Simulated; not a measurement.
A starting guess for Ta2GeB2:

```
CELL_PARAMETERS angstrom
      2.93550     0.00000     0.00000
     -1.46775     2.54222     0.00000
      0.00000     0.00000     7.56530
ATOMIC_POSITIONS crystal
  Ta 0.33333 0.66667 0.69940
  Ta 0.33333 0.66667 0.30060
  Ge 0.00000 0.00000 0.00000
  B  0.00000 0.00000 0.50000
  B  0.66667 0.33333 0.50000
```

**Question.** What pressure and largest force component does DFT-PBEsol with PAW potentials find here?

**Answer.** 28.5 GPa and 3.28 eV/Å.

**Question.** Cell and atoms are relaxed under the start's symmetry. What changes?

**Answer.** The volume grows by 7.0 % and the energy changes by -238 meV/atom; space group P-6m2. Structure at the end of this first relaxation, on a coarse k-mesh:
```
CELL_PARAMETERS angstrom
      3.15165     0.00000     0.00000
     -1.57582     2.72941     0.00000
      0.00000     0.00000     7.02496
ATOMIC_POSITIONS crystal
  Ta 0.33333 0.66667 0.71869
  Ta 0.33333 0.66667 0.28131
  Ge 0.00000 0.00000 0.00000
  B  0.00000 0.00000 0.50000
  B  0.66667 0.33333 0.50000
```

The start of the workflow was typed in or built on a structure type; neither database checked (COD, Materials Project) lists it. Its standing as an ambient phase is unchecked. The cell was relaxed with PBEsol under the symmetry of its start; its stability against distortions is not shown here. The run is not spin-polarised. Spin–orbit coupling is left out wherever it is not named.

Potentials: the earlier of the program's two PAW sets. The files were generated under PBE; for other functionals the program regenerates the frozen cores, and for LDA and PBEsol the local potential too.
